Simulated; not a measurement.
TaC (rock salt, Fm-3m) at seven volumes, the unnamed program at the r²SCAN level (PAW), scaled uniformly. One row is withheld.

| V (Å³/atom) | P (GPa) |
|---|---|
| 10.104 | 38.90 |
| 10.437 | 23.87 |
| 10.770 | ? |
| 11.103 | 0.00 |
| 11.437 | -9.43 |
| 11.770 | -17.51 |
| 12.103 | -24.42 |

Fit the shown pressures and predict the withheld one.

P = (3/2)B₀(x^(7/2) − x^(5/2))[1 + (3/4)(B′ − 4)(x − 1)] with x = (V₀/V)^(2/3). Least squares on the six rows gives V₀ = 11.103 Å³/atom, B₀ = 339 GPa, B′ = 4.16. At V = 10.770, x = 1.0205 and P = 11.00 GPa. The run itself gave 11.01 GPa.

The r²SCAN relaxation kept the symmetry of its start; of distortions, only those at the zone centre were tested. The run is not spin-polarised. Spin–orbit coupling is left out wherever it is not named.

Potentials: the later of the program's two PAW sets.
